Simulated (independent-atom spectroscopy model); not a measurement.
X-ray reflectivity of GaP / Pt / Ti / LiNbO₃ / Si

Model calculation of the specular X-ray reflectivity by Parratt recursion with Névot-Croce roughness and Henke factors; no beam divergence or background; θ is the grazing angle of incidence, not 2θ. Photon energy 8047.8 eV; layers from the top.

| layer | density (g/cm³) | thickness (nm) | roughness of its top (nm) |
| --- | --- | --- | --- |
| GaP | 3.64 | 20.4 | 0.62 |
| Pt | 21.06 | 11.5 | 0.62 |
| Ti | 4.33 | 8.82 | 0.32 |
| LiNbO₃ | 4.52 | 22.4 | 0.9 |
| Si | 2.33 | substrate | 0.16 |

(θ (°), log₁₀ R): (0.070, -0.01), (0.090, -0.01), (0.110, -0.01), (0.130, -0.01), (0.150, -0.02), (0.170, -0.02), (0.190, -0.02), (0.210, -0.03), (0.230, -0.04), (0.250, -0.05), (0.270, -0.08), (0.290, -0.15), (0.310, -0.29), (0.330, -0.27), (0.350, -0.16), (0.370, -0.12), (0.390, -0.13), (0.410, -0.15), (0.430, -0.19), (0.450, -0.22), (0.470, -0.23), (0.490, -0.22), (0.510, -0.21), (0.530, -0.23), (0.550, -0.28), (0.570, -0.37), (0.590, -0.49), (0.610, -0.64), (0.630, -0.81), (0.650, -1.05), (0.670, -1.37), (0.690, -1.64), (0.710, -1.66), (0.730, -1.51), (0.750, -1.37), (0.770, -1.33), (0.790, -1.40), (0.810, -1.50), (0.830, -1.55), (0.850, -1.56), (0.870, -1.61), (0.890, -1.79), (0.910, -2.16), (0.930, -2.76), (0.950, -3.20), (0.970, -3.20), (0.990, -2.99), (1.010, -2.69), (1.030, -2.45), (1.050, -2.27), (1.070, -2.17), (1.090, -2.14), (1.110, -2.12), (1.130, -2.12), (1.150, -2.19), (1.170, -2.38), (1.190, -2.66), (1.210, -2.95), (1.230, -3.13), (1.250, -3.21)

The reflectivity stays below one half from 0.57° on. Away from its ends the grid shows 3 minima deeper than 0.02 in log₁₀ R, and log₁₀ R is -3.2 at 1.25°. Above the critical angle this step would barely resolve the fastest fringes.
